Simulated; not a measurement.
NiPt:
```
CELL_PARAMETERS angstrom
      2.70993     0.00000     0.00000
      0.00000     2.70993     0.00000
      0.00000     0.00000     3.57256
ATOMIC_POSITIONS crystal
  Ni 0.50000 0.50000 0.50000
  Pt 0.00000 0.00000 0.00000
```
The run started spin-polarised and ended ferromagnetic.

Relaxed with r²SCAN. Special points in fractions of this cell's reciprocal vectors: Γ (0.000, 0.000, 0.000); X (0.000, 0.500, 0.000); M (0.500, 0.500, 0.000); Z (0.000, 0.000, 0.500); R (0.000, 0.500, 0.500); A (0.500, 0.500, 0.500).

Q: List the band energies nearest the Fermi level at these points for DFT-r²SCAN with PAW potentials.

A: In eV from the Fermi level; about four levels below and three above (degenerate sets whole), none deeper than 8.9 eV; … stands for higher levels left out; points with the same levels are listed once.

| k | below | above |
|---|---|---|
| Γ ↑ | -1.53 -0.55 -0.55 -0.50 | 3.17 … |
| X ↑ | -2.38 -2.30 -1.72 -0.02 | 2.26 … |
| M ↑ | -1.13 -0.66 -0.66 -0.49 | 0.62 1.67 1.67 |
| Z ↑ | -2.36 -2.36 -2.12 -1.74 -0.92 | … |
| R ↑ | -0.49 -0.42 -0.37 -0.25 | … |
| A ↑ | -3.52 -3.52 -1.90 -1.59 -1.16 | 0.62 7.29 7.29 |
| Γ ↓ | -2.60 -2.60 -1.78 -1.22 -0.96 | 0.27 0.88 0.88 |
| X ↓ | -1.76 -1.26 -1.06 -0.41 | 0.68 2.61 … |
| M ↓ | -5.20 -5.20 -5.20 -0.49 -0.14 | 0.39 0.99 0.99 |
| Z ↓ | -0.61 -0.61 -0.60 -0.41 | … |
| R ↓ | -1.91 -0.54 -0.38 -0.32 | 0.52 0.57 0.59 |
| A ↓ | -2.00 -2.00 -1.31 -1.29 -0.13 | 1.15 7.65 7.65 |

Space group P4/mmm (L1₀ or tetragonal B2). The workflow started from a Materials Project entry (that database holds measured and hypothetical structures alike); the Crystallography Open Database copy checked does not list it. With Ni and Pt taken as one species the cell has the higher symmetry I4/mmm, so it may be an ordered model of a mixed-site phase. Its standing as an ambient phase is unchecked. Symmetry was held in the r²SCAN relaxation; its stability against distortions is not shown here. Magnetic state: ferromagnetic, chosen from 5 collinear starts compared on coarse meshes (ties went to the first, and starts can fall back to one state), not a proven ground state. Other orbital occupations within this spin state were not tried. For itinerant 3d metals, meta-GGAs of the SCAN family and hybrids are commonly reported to give too large moments. Scalar-relativistic: spin–orbit coupling is off unless named, which matters more the heavier the elements.

Potentials: the later of the program's two PAW sets.
